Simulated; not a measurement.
Al2ZnO4 (spinel, Fd-3m), the unnamed program at the LDA level (PAW): ε∞ = 3.43, cell volume 128.27 Å³. Infrared-active transverse modes:

| ω_TO (cm⁻¹) | oscillator strength S_xx (e²/amu) |
|---|---|
| 221.2 | 0.09628 |
| 492.1 | 1.841 |
| 545.7 | 0.7615 |
| 662.0 | 0.6267 |

**Question.** Compute the static dielectric constant.

**Answer.** Each mode adds (4.921e7/V) S/ω²: 0.75, 2.92, 0.98, 0.55. So ε0 = 8.63.

The cell was relaxed with LDA under the symmetry of its start; phonons on a q-mesh show no instability.

Potentials: the later of the program's two PAW sets.
